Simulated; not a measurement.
A run. Input:

Input:
```yaml
crystal:
  lattice:
    - [2.8896483587, 0.0, 0.0]
    - [0.0, 2.8896483587, 0.0]
    - [0.0, 0.0, 8.2093241414]
  atoms:
    - { symbol: Ti, position: [0.0, 0.5, 0.8851177844] }
    - { symbol: Ti, position: [0.5, 0.0, 0.1148822156] }
    - { symbol: Ag, position: [0.0, 0.5, 0.3722036962] }
    - { symbol: Ag, position: [0.5, 0.0, 0.6277963038] }
kpoints:
  mp_grid: { grid: [14, 14, 5] }
hamiltonian:
  xc: r2scan
  pseudopotentials: { kind: paw }
scf:
  occupations: { method: gaussian, width: 0.1 }
relax:
  f_tol: 0.01
  max_steps: 60
  cell: { stress_tol: 0.015 }
output: { eigenvalues: true }
```

Output (shortened):

```
Pseudopotential: Ti, paw, valence charge 12
Pseudopotential: Ag, paw, valence charge 19
Functional definition: r2SCAN
Crystal: 4 atoms, lattice volume = 68.548 Å³
Basis set: ecut = 500 eV, 1717 PW (Γ), exchange–correlation on 96×96×240 points (64 copies of the dense FFT grid, shifted against one another)
Bands: 38, of which v1, the nominal top of the filled ones, is band 31 counted from 1 (30 counted from 0)
Symmetry: 16 space group operations
Space group: P4/nmm (ITA 129), of the structure as read, at distance tolerance 4.1e-5 Å
k-points: 108 of 980
SCF iter   1: F=—  HF=-20216.848588 eV  |F-HF|=—  |Δ(HF+E_count)|=         —  Δρ=1.61e-2  dr2=2.74e-1  dr2_τ=1.96e-2  ethr=1.77e-3  ⟨swp⟩=3.6  Hψ=12268  notcnv=0
preconditioner: auto → Kerker (q_TF=auto, 2.683 Å⁻¹)
SCF iter   2: F=—  HF=-20216.880159 eV  |F-HF|=—  |Δ(HF+E_count)|=   3.16e-2  Δρ=6.02e-3  dr2=2.26e-2  dr2_τ=2.54e-3  ethr=4.42e-4  ⟨swp⟩=2.2  Hψ=6373  notcnv=0  defer=186
SCF iter   3: F=—  HF=-20216.882149 eV  |F-HF|=—  |Δ(HF+E_count)|=   1.99e-3  Δρ=3.12e-3  dr2=4.79e-3  dr2_τ=3.10e-4  ethr=3.64e-5  ⟨swp⟩=2.0  Hψ=4309  notcnv=0  defer=186
SCF iter   4: F=—  HF=-20216.883910 eV  |F-HF|=—  |Δ(HF+E_count)|=   1.76e-3  Δρ=8.10e-4  dr2=7.66e-4  dr2_τ=2.10e-5  ethr=7.72e-6  ⟨swp⟩=2.0  Hψ=5851  notcnv=0  defer=186
SCF iter   5: F=—  HF=-20216.884025 eV  |F-HF|=—  |Δ(HF+E_count)|=   1.15e-4  Δρ=2.99e-4  dr2=1.68e-4  dr2_τ=5.44e-6  ethr=1.24e-6  ⟨swp⟩=2.1  Hψ=5484  notcnv=0  defer=186
SCF iter   6: F=—  HF=-20216.884029 eV  |F-HF|=—  |Δ(HF+E_count)|=   4.15e-6  Δρ=7.45e-5  dr2=9.71e-6  dr2_τ=2.28e-7  ethr=2.71e-7  ⟨swp⟩=2.0  Hψ=5357  notcnv=0  defer=186
SCF iter   7: F=—  HF=-20216.884040 eV  |F-HF|=—  |Δ(HF+E_count)|=   1.05e-5  Δρ=2.76e-5  dr2=2.38e-6  dr2_τ=4.13e-8  ethr=1.57e-8  ⟨swp⟩=2.0  Hψ=5585  notcnv=0  defer=186
SCF iter   8: F=—  HF=-20216.884040 eV  |F-HF|=—  |Δ(HF+E_count)|=   2.12e-8  Δρ=8.44e-6  dr2=1.04e-7  dr2_τ=2.93e-9  ethr=3.84e-9  ⟨swp⟩=2.0  Hψ=4276  notcnv=0  defer=186
SCF iter   9: F=-20216.884040 eV  HF=-20216.884040 eV  |F-HF|=2.14e-9  |Δ(HF+E_count)|=   1.96e-8  Δρ=3.41e-6  dr2=9.62e-9  dr2_τ=2.71e-10  ethr=1.61e-10  ⟨swp⟩=8.2  Hψ=13610  notcnv=0
SCF 1 converged in 9 iterations: F = -20216.884040 eV  dr2 = 9.62e-9
relax step   1: F+E_penalty+E_count = -20216.88403992 eV  Δ(F+E_penalty+E_count) = +0.000e0 eV  max|allowed force component| = 8.779e-2 eV/Å  Δτ_max = 0.0000 Å  P = +0.065 GPa  Ω = 68.548 Å³  (9 SCF iters, dr2 threshold 1.00e-7 eV, accepted)
Crystal: 4 atoms, lattice volume = 68.453 Å³
iter 1 solved again at ethr=6.24e-6 eV; its pass at ethr=3.10e-3 eV (dr2=3.87e-3 eV) is discarded
SCF iter   1: F=—  HF=-20216.854291 eV  |F-HF|=—  |Δ(HF+E_count)|=         —  Δρ=2.00e-3  dr2=3.95e-3  dr2_τ=4.58e-2  ethr=6.24e-6  ⟨swp⟩=1.0  Hψ=16625  notcnv=0
preconditioner: auto → Kerker (q_TF=auto, 2.684 Å⁻¹)
SCF iter   2: F=—  HF=-20216.885179 eV  |F-HF|=—  |Δ(HF+E_count)|=   3.09e-2  Δρ=9.62e-4  dr2=1.20e-3  dr2_τ=3.15e-5  ethr=6.24e-6  ⟨swp⟩=2.0  Hψ=7460  notcnv=0
SCF iter   3: F=—  HF=-20216.885028 eV  |F-HF|=—  |Δ(HF+E_count)|=   1.51e-4  Δρ=4.15e-4  dr2=2.86e-4  dr2_τ=1.48e-5  ethr=1.93e-6  ⟨swp⟩=2.2  Hψ=5367  notcnv=0
SCF iter   4: F=—  HF=-20216.885010 eV  |F-HF|=—  |Δ(HF+E_count)|=   1.83e-5  Δρ=1.20e-4  dr2=1.48e-5  dr2_τ=5.64e-7  ethr=4.62e-7  ⟨swp⟩=2.0  Hψ=5727  notcnv=0
SCF iter   5: F=—  HF=-20216.885010 eV  |F-HF|=—  |Δ(HF+E_count)|=   3.45e-7  Δρ=5.43e-5  dr2=4.71e-6  dr2_τ=2.68e-7  ethr=2.38e-8  ⟨swp⟩=3.0  Hψ=7186  notcnv=0
SCF iter   6: F=—  HF=-20216.885010 eV  |F-HF|=—  |Δ(HF+E_count)|=   2.14e-7  Δρ=2.80e-5  dr2=5.17e-7  dr2_τ=3.18e-8  ethr=7.60e-9  ⟨swp⟩=2.0  Hψ=4490  notcnv=0
SCF iter   7: F=-20216.885010 eV  HF=-20216.885010 eV  |F-HF|=9.23e-8  |Δ(HF+E_count)|=   8.87e-8  Δρ=1.16e-5  dr2=1.56e-7  dr2_τ=2.27e-9  ethr=6.45e-10  ⟨swp⟩=4.1  Hψ=12474  notcnv=0
SCF 2 converged in 7 iterations: F = -20216.885010 eV  dr2 = 1.56e-7
relax step   2: F+E_penalty+E_count = -20216.88500981 eV  Δ(F+E_penalty+E_count) = -9.699e-4 eV  max|allowed force component| = 9.863e-2 eV/Å  Δτ_max = 0.0150 Å  P = +0.018 GPa  Ω = 68.453 Å³  energy of the carried Pulay correction = +5.953e-5 eV  (7 SCF …
Crystal: 4 atoms, lattice volume = 68.539 Å³
iter 1 solved again at ethr=1.54e-6 eV; its pass at ethr=3.10e-3 eV (dr2=9.56e-4 eV) is discarded
SCF iter   1: F=—  HF=-20216.881300 eV  |F-HF|=—  |Δ(HF+E_count)|=         —  Δρ=8.26e-4  dr2=9.39e-4  dr2_τ=7.37e-3  ethr=1.54e-6  ⟨swp⟩=2.0  Hψ=13364  notcnv=0
preconditioner: auto → Kerker (q_TF=auto, 2.683 Å⁻¹)
SCF iter   2: F=—  HF=-20216.885747 eV  |F-HF|=—  |Δ(HF+E_count)|=   4.45e-3  Δρ=3.79e-4  dr2=2.03e-4  dr2_τ=6.22e-6  ethr=1.51e-6  ⟨swp⟩=2.0  Hψ=7246  notcnv=0
SCF iter   3: F=—  HF=-20216.885713 eV  |F-HF|=—  |Δ(HF+E_count)|=   3.49e-5  Δρ=1.87e-4  dr2=6.41e-5  dr2_τ=2.51e-6  ethr=3.27e-7  ⟨swp⟩=2.2  Hψ=5143  notcnv=0
SCF iter   4: F=—  HF=-20216.885705 eV  |F-HF|=—  |Δ(HF+E_count)|=   7.50e-6  Δρ=4.94e-5  dr2=4.18e-6  dr2_τ=8.66e-8  ethr=1.03e-7  ⟨swp⟩=2.0  Hψ=5722  notcnv=0
SCF iter   5: F=—  HF=-20216.885705 eV  |F-HF|=—  |Δ(HF+E_count)|=   1.04e-7  Δρ=2.35e-5  dr2=1.02e-6  dr2_τ=4.22e-8  ethr=6.74e-9  ⟨swp⟩=2.0  Hψ=4508  notcnv=0
SCF iter   6: F=-20216.885705 eV  HF=-20216.885705 eV  |F-HF|=1.76e-7  |Δ(HF+E_count)|=   6.27e-8  Δρ=1.15e-5  dr2=2.33e-7  dr2_τ=3.70e-9  ethr=6.45e-10  ⟨swp⟩=4.9  Hψ=14361  notcnv=0
SCF 3 converged in 6 iterations: F = -20216.885705 eV  dr2 = 2.33e-7
relax step   3: F+E_penalty+E_count = -20216.88570466 eV  Δ(F+E_penalty+E_count) = -6.948e-4 eV  max|allowed force component| = 7.946e-3 eV/Å  Δτ_max = 0.0062 Å  P = -0.043 GPa  Ω = 68.539 Å³  energy of the carried Pulay correction = +5.608e-6 eV  (6 SCF …
Crystal: 4 atoms, lattice volume = 68.514 Å³
iter 1 solved again at ethr=2.06e-7 eV; its pass at ethr=3.10e-3 eV (dr2=1.28e-4 eV) is discarded
SCF iter   1: F=—  HF=-20216.885695 eV  |F-HF|=—  |Δ(HF+E_count)|=         —  Δρ=1.70e-4  dr2=1.28e-4  dr2_τ=5.63e-5  ethr=2.06e-7  ⟨swp⟩=2.6  Hψ=16156  notcnv=0
preconditioner: auto → Kerker (q_TF=auto, 2.683 Å⁻¹)
SCF iter   2: F=—  HF=-20216.885759 eV  |F-HF|=—  |Δ(HF+E_count)|=   6.36e-5  Δρ=7.31e-5  dr2=3.86e-5  dr2_τ=3.08e-7  ethr=2.06e-7  ⟨swp⟩=2.2  Hψ=5058  notcnv=0
SCF iter   3: F=—  HF=-20216.885757 eV  |F-HF|=—  |Δ(HF+E_count)|=   1.10e-6  Δρ=3.74e-5  dr2=1.15e-5  dr2_τ=1.16e-7  ethr=6.23e-8  ⟨swp⟩=1.0  Hψ=4106  notcnv=0
SCF iter   4: F=—  HF=-20216.885736 eV  |F-HF|=—  |Δ(HF+E_count)|=   2.14e-5  Δρ=1.45e-5  dr2=3.98e-7  dr2_τ=8.36e-9  ethr=1.86e-8  ⟨swp⟩=2.0  Hψ=4495  notcnv=0
SCF iter   5: F=—  HF=-20216.885736 eV  |F-HF|=—  |Δ(HF+E_count)|=   5.04e-8  Δρ=6.73e-6  dr2=4.13e-8  dr2_τ=2.60e-9  ethr=6.42e-10  ⟨swp⟩=2.0  Hψ=5665  notcnv=0
SCF iter   6: F=-20216.885736 eV  HF=-20216.885736 eV  |F-HF|=2.85e-9  |Δ(HF+E_count)|=   6.29e-9  Δρ=2.60e-6  dr2=8.71e-9  dr2_τ=1.91e-10  ethr=3.79e-11  ⟨swp⟩=4.0  Hψ=12637  notcnv=0
SCF 4 converged in 6 iterations: F = -20216.885736 eV  dr2 = 8.71e-9
relax step   4: F+E_penalty+E_count = -20216.88573598 eV  Δ(F+E_penalty+E_count) = -3.132e-5 eV  max|allowed force component| = 6.404e-4 eV/Å  Δτ_max = 0.0003 Å  P = +0.007 GPa  Ω = 68.514 Å³  energy of the carried Pulay correction = +2.141e-5 eV  (6 SCF …
Crystal: 4 atoms, lattice volume = 68.514 Å³
iter 1 solved again at ethr=7.26e-9 eV; its pass at ethr=3.10e-3 eV (dr2=4.50e-6 eV) is discarded
SCF iter   1: F=—  HF=-20216.885720 eV  |F-HF|=—  |Δ(HF+E_count)|=         —  Δρ=3.98e-5  dr2=5.85e-8  dr2_τ=4.36e-7  ethr=7.26e-9  ⟨swp⟩=3.6  Hψ=24515  notcnv=0
preconditioner: auto → Kerker (q_TF=auto, 2.683 Å⁻¹)
SCF iter   2: F=—  HF=-20216.885723 eV  |F-HF|=—  |Δ(HF+E_count)|=   3.13e-6  Δρ=2.03e-5  dr2=1.66e-8  dr2_τ=7.95e-8  ethr=9.44e-11  ⟨swp⟩=2.0  Hψ=5938  notcnv=0
SCF iter   3: F=—  HF=-20216.885725 eV  |F-HF|=—  |Δ(HF+E_count)|=   1.48e-6  Δρ=8.68e-7  dr2=6.31e-10  dr2_τ=8.26e-11  ethr=2.68e-11  ⟨swp⟩=2.0  Hψ=6383  notcnv=0
SCF iter   4: F=—  HF=-20216.885725 eV  |F-HF|=—  |Δ(HF+E_count)|=  5.02e-10  Δρ=3.69e-7  dr2=1.11e-10  dr2_τ=9.49e-12  ethr=1.02e-12  ⟨swp⟩=2.0  Hψ=6063  notcnv=0
SCF iter   5: F=—  HF=-20216.885725 eV  |F-HF|=—  |Δ(HF+E_count)|=  1.38e-10  Δρ=1.63e-7  dr2=4.51e-11  dr2_τ=2.58e-12  ethr=1.00e-12  ⟨swp⟩=1.6  Hψ=4584  notcnv=0
SCF iter   6: F=—  HF=-20216.885725 eV  |F-HF|=—  |Δ(HF+E_count)|=  7.28e-12  Δρ=5.89e-8  dr2=5.35e-12  dr2_τ=2.03e-13  ethr=1.00e-12  ⟨swp⟩=1.0  Hψ=4104  notcnv=0
SCF iter   7: F=-20216.885725 eV  HF=-20216.885725 eV  |F-HF|=7.28e-12  |Δ(HF+E_count)|=  1.46e-11  Δρ=1.92e-8  dr2=4.40e-13  dr2_τ=2.91e-14  ethr=1.00e-12  ⟨swp⟩=4.9  Hψ=15512  notcnv=0
SCF 5 converged in 7 iterations: F = -20216.885725 eV  dr2 = 4.40e-13
relax step   5: F+E_penalty+E_count = -20216.88572463 eV  Δ(F+E_penalty+E_count) = +1.134e-5 eV  max|allowed force component| = 6.047e-4 eV/Å  Δτ_max = 0.0000 Å  P = +0.007 GPa  Ω = 68.514 Å³  stress off target by 1.20e-2 GPa  SCF on the basis re-selected at …
basis re-selected at this cell: Δ(F+E_penalty+E_count) = +1.134e-5 eV, ΔP = +0.000 GPa vs the last step
the relaxation is at rest under the 16 symmetry operations that the run kept from its start: a minimum is not shown …
SCF converged after 7 iterations
Free energy (F): -20216.885725 eV
Harris-Foulkes:  -20216.885725 eV  (|F-HF|=7.28e-12)
Internal energy: -20216.878530 eV  (E = F + TS)
E sigma→0 (E₀):  -20216.882127 eV
Entropy (-TS):   -0.007195 eV (-1.799 meV/atom)
Fermi energy:    15.525749 eV
--- Per-component energies (eV) ---
  E_band       = -881.195632
  E_kinetic    = 1600.131978
  E_local      = -6741.033826  (includes V_loc(G=0)·N_el)
  E_nonlocal   = 174.351520
  E_hartree    = 3016.626907
  E_xc         = -543.754289
  E_vxc        = -793.759302  (∫ρ·V_xc dr)
  E_paw        = -9955.637353  (= ΣΔE_a)
  E_vpaw       = -1210.892151  (= ΣTr[D̂ρ^β])
  E_aug_tail   = 0.000297  (compensation charges beyond the density's cutoff)
  E_vtau       = 56.751998  (kinetic-family band-sum trace: ∫τ·v_τ [+ j·A + Jᵃ·Aᵃ] dr)
  E_ewald      = -7766.038227
  E_core_change = -1.525536  (= ΣΔE_core)
  E_smearing   = -0.007195  (= −TS)
  E_closure    =  0.000000  (closes the sum)
  Σ components = -20216.885725   (vs F -20216.885725, Δ=0.00e0)
  [band-id]    e_kinetic+e_local+e_nonlocal+2·e_hartree+e_vxc+e_vpaw+e_augmentation_tail+e_vtau = -881.195673   (vs E_band -881.195632, Δ=-4.10e-5)
--- Forces (eV/Å), atoms counted from 1 ---
  atom   1  Ti     0.00000000     0.00000000    -0.00060467
  atom   2  Ti     0.00000000     0.00000000     0.00060467
  atom   3  Ag     0.00000000     0.00000000     0.00026654
  atom   4  Ag     0.00000000     0.00000000    -0.00026654
  max |Σ_I F_I| component: 0.00e0 eV/Å
--- Stress (GPa, compression-positive) ---
        0.012032       0.000000       0.000000
        0.000000       0.012032       0.000000
        0.000000       0.000000      -0.001595
  P = ⅓ Tr σ = 0.0075 GPa (0.075 kbar)
--- Band table (eV; the first three rows and the last of 108) ---
  k-point 0: bands = ["-79.4472", "-79.4370", "-43.8309", "-43.6970", "-42.0818", "-42.0093", "-42.0060", "-42.0060", "-41.9774", "-41.9774", "-19.1584", "-18.8588", "-18.8588", "-18.7450", "-18.6668", "-18.6668", "7.9084", "8.8980", "8.9921", "9.6917", …
  k-point 1: bands = ["-79.4473", "-79.4370", "-43.8309", "-43.6970", "-42.0818", "-42.0093", "-42.0060", "-42.0060", "-41.9774", "-41.9774", "-19.1584", "-18.8588", "-18.8588", "-18.7451", "-18.6669", "-18.6669", "7.9922", "8.8928", "8.9936", "9.6893", …
  k-point 2: bands = ["-79.4473", "-79.4370", "-43.8309", "-43.6970", "-42.0817", "-42.0094", "-42.0060", "-42.0060", "-41.9774", "-41.9774", "-19.1584", "-18.8588", "-18.8588", "-18.7452", "-18.6669", "-18.6669", "8.1768", "8.8586", "8.9960", "9.4533", …
  k-point 107: bands = ["-79.4307", "-79.4307", "-43.6769", "-43.6769", "-42.0911", "-42.0911", "-42.0489", "-42.0489", "-42.0310", "-42.0310", "-19.2463", "-19.2463", "-18.9330", "-18.9330", "-18.8682", "-18.8682", "8.9985", "8.9985", "9.2106", "9.2106", …
--- Relaxed structure (4 steps of the walk, 4 accepted, 1 SCFs on fresh bases) ---
  F+E_penalty+E_count = -20216.88572463 eV   max|allowed force component| = 6.047e-4 eV/Å   (the final SCF, on the basis selected at the relaxed cell)
  cell:  # Å, volume = 68.5142 Å³
    - [2.8992686483484333, 0.0, 0.0]
    - [0.0, 2.8992686483484333, 0.0]
    - [0.0, 0.0, 8.150865651238139]
  atoms:
    - { symbol: Ti, position: [0.0, 0.5000000000000001, 0.8840809790624256] }
    - { symbol: Ti, position: [0.5000000000000001, 0.0, 0.11591902093757452] }
    - { symbol: Ag, position: [0.0, 0.5000000000000001, 0.372746949788762] }
    - { symbol: Ag, position: [0.5000000000000001, 0.0, 0.627253050211238] }
```

Cost: roughly 120 core-seconds on shared cores.

The workflow started from a Materials Project entry (that database holds measured and hypothetical structures alike); the Crystallography Open Database copy checked does not list it. COD files the formula under space group No. 123. The cell here is of the γ-CuTi type (B11, P4/nmm), the structure usually given for the ordered compound TiAg. With Ti and Ag taken as one species its sites are those of an fcc lattice, within a tolerance. Symmetry was held in the r²SCAN relaxation; its stability against distortions is not shown here. The run is not spin-polarised. Spin–orbit coupling is left out wherever it is not named.

Potentials: the later of the program's two PAW sets.

The program is a plane-wave DFT code.
